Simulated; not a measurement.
Relaxed-ion elastic tensor of SnSe (rock salt, space group No. 225) in GPa (Voigt order), PBE in a plane-wave PAW code; density 5.91 g/cm³, 27.77 Å³ per atom.

```
 123  11.6  11.6   0.0   0.0   0.0
11.6   123  11.6   0.0   0.0   0.0
11.6  11.6   123   0.0   0.0   0.0
 0.0   0.0   0.0  16.9   0.0   0.0
 0.0   0.0   0.0   0.0  16.9   0.0
 0.0   0.0   0.0   0.0   0.0  16.9
```

Is the crystal mechanically stable?

Yes: the smallest eigenvalue of C is 16.9 GPa.

Work out the Voigt, Reuss and Hill averages.

K_V = 48.7, K_R = 48.7, K_H = 48.7; G_V = 32.4, G_R = 23.4, G_H = 27.9 GPa.

Give Young's modulus, Poisson's ratio, Pugh's ratio and the universal anisotropy index.

E = 9KG/(3K + G) = 70.3 GPa; ν = 0.26; K/G = 1.75 (near the Pugh limit of 1.75, no verdict); A_U = 5G_V/G_R + K_V/K_R − 6 = 1.92.

Estimate the sound speeds and the Debye temperature.

v_l = √((K + 4G/3)/ρ) = 3810 m/s, v_t = √(G/ρ) = 2170 m/s, mean 2410 m/s; Θ = (h/k)(3n/4πV)^(1/3) v_m = 237 K.

Give the Zener ratio and Young's modulus along [100], [110] and [111].

A = 2C44/(C11 − C12) = 0.30; 1/E = S11 − 2(S11 − S12 − S44/2)Γ with Γ = 0, 1/4, 1/3 gives 121, 53.8, 45.4 GPa.

Solve the Christoffel equation for the three sound speeds along [100], [110], [111].

Eigenvalues of C_ijkl n_j n_l equal ρv². In km/s, slowest first: [100] 1.69, 1.69, 4.56; [110] 1.69, 3.07, 3.77; [111] 2.69, 2.69, 3.47.

Space group Fm-3m (rock salt). The first step of the workflow began from a Materials Project structure, measured or hypothetical; the Crystallography Open Database files this formula in space group No. 225, but the cells were not matched. It is not the phase usual at ambient conditions (space group No. 62). Symmetry was held in the PBE relaxation; phonons on a q-mesh show weakly imaginary modes. As this level gives no gap, shear constants depend on the k-mesh and smearing (Fermi–Dirac, 0.1 eV here). Scalar-relativistic: spin–orbit coupling is off unless named, which matters more the heavier the elements.

Potentials: the later of the program's two PAW sets.
